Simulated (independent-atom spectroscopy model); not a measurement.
**X-ray reflectivity of TiSi₂ / Hf / MgO**

Model calculation of the specular X-ray reflectivity by Parratt recursion with Névot-Croce roughness and Henke factors; no beam divergence or background; θ is the grazing angle of incidence, not 2θ. Photon energy 8047.8 eV; layers from the top.

| layer | density (g/cm³) | thickness (nm) | roughness of its top (nm) |
| --- | --- | --- | --- |
| TiSi₂ | 3.55 | 54 | 0.75 |
| Hf | 11.85 | 3.7 | 0.22 |
| MgO | 3.58 | substrate | 0.35 |

```
θ (°)  log₁₀ R
 0.07    -0.01
 0.09    -0.02
 0.11    -0.02
 0.13    -0.02
 0.15    -0.03
 0.17    -0.04
 0.19    -0.04
 0.21    -0.05
 0.23    -0.07
 0.25    -0.11
 0.27    -0.27
 0.29    -0.45
 0.31    -1.72
 0.33    -0.61
 0.35    -2.11
 0.37    -0.80
 0.39    -0.98
 0.41    -1.63
 0.43    -0.94
 0.45    -1.16
 0.47    -1.71
 0.49    -1.15
 0.51    -1.23
 0.53    -1.78
 0.55    -1.45
 0.57    -1.32
 0.59    -1.69
 0.61    -1.83
 0.63    -1.51
 0.65    -1.62
 0.67    -2.06
 0.69    -1.84
 0.71    -1.70
 0.73    -1.98
 0.75    -2.26
 0.77    -1.96
 0.79    -1.97
 0.81    -2.34
 0.83    -2.40
 0.85    -2.16
 0.87    -2.28
 0.89    -2.71
 0.91    -2.58
 0.93    -2.41
 0.95    -2.63
 0.97    -3.08
 0.99    -2.82
 1.01    -2.72
 1.03    -3.06
 1.05    -3.51
```

The reflectivity stays below one half from 0.29° on. Away from its ends the grid shows 11 minima deeper than 0.02 in log₁₀ R, and log₁₀ R is -3.5 at 1.05°. Above the critical angle this step would barely resolve the fastest fringes.
